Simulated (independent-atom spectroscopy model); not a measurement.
## SrBiIO₂: microprobe k-ratios

Material: SrBiIO₂, density 6.637 g/cm³ (from a cell in the Crystallography Open Database). k-ratios are calculated against notional pure-element standards by Monte Carlo with 8000 tracks; absorption is included, secondary fluorescence is not, and H to Be give no line. Absorption of lines under 1 keV comes from tables that are poor there, so their k-ratios are uncertain by tens of per cent; lines near an edge of the matrix are ill-defined too.

Beam 25 keV at normal incidence, take-off angle 40°.

```
 line  mass share (%)  k-ratio  k / mass fraction  escaping fraction  mean depth (nm)
Sr Lα            19.2    0.136               0.71               0.42              630
Bi Mα            45.9    0.353               0.77               0.51              620
 I Lα            27.9    0.215               0.77               0.64              580
 O Kα             7.0   0.0194               0.28               0.08              680
```

Run: 1.3 s of CPU time on 1 thread of Intel(R) Xeon(R) Processor @ 2.60GHz (shared host), peak memory 0.87 GiB. The time includes the standards where they had not yet been cached.
